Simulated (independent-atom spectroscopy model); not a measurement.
Simulated: specular X-ray reflectivity by Parratt recursion with Névot-Croce roughness and Henke factors; no beam divergence or background; θ is the grazing angle of incidence, not 2θ. Photon energy 6930.3 eV (λ = 1.7890 Å).

Q: A film of Fe lies on MgO (density 3.58 g/cm³, roughness 0.93 nm). What thickness, density and surface roughness give this curve?

```
θ (°)  log₁₀ R
  0.1     0.00
 0.15    -0.01
  0.2    -0.01
 0.25    -0.01
  0.3    -0.02
 0.35    -0.03
  0.4    -0.07
 0.45    -0.53
  0.5    -1.04
 0.55    -1.10
  0.6    -1.96
 0.65    -1.72
  0.7    -1.69
 0.75    -2.19
  0.8    -2.52
 0.85    -2.22
  0.9    -2.32
 0.95    -2.79
    1    -2.91
 1.05    -2.70
  1.1    -2.80
 1.15    -3.17
  1.2    -3.30
 1.25    -3.13
  1.3    -3.19
 1.35    -3.48
  1.4    -3.64
 1.45    -3.53
  1.5    -3.54
 1.55    -3.75
  1.6    -3.93
 1.65    -3.89
  1.7    -3.88
 1.75    -4.02
  1.8    -4.20
 1.85    -4.22
  1.9    -4.21
 1.95    -4.30
    2    -4.45
 2.05    -4.51
  2.1    -4.52
 2.15    -4.58
  2.2    -4.70
 2.25    -4.79
  2.3    -4.82
 2.35    -4.87
  2.4    -4.96
 2.45    -5.05
  2.5    -5.10
 2.55    -5.15
```

A: The curve was made with thickness 23.3 nm, density 7.71 g/cm³ and roughness 0.45 nm. In a fit the fringe spacing fixes the thickness, the fringe contrast, and the critical angle where the film's is the higher one, the density, and the decay at high angle the roughness. Three successive clear minima on this grid, from 1.2° to 1.6°, give λ/(2Δsin θ) ≈ 26 nm without a refraction correction.
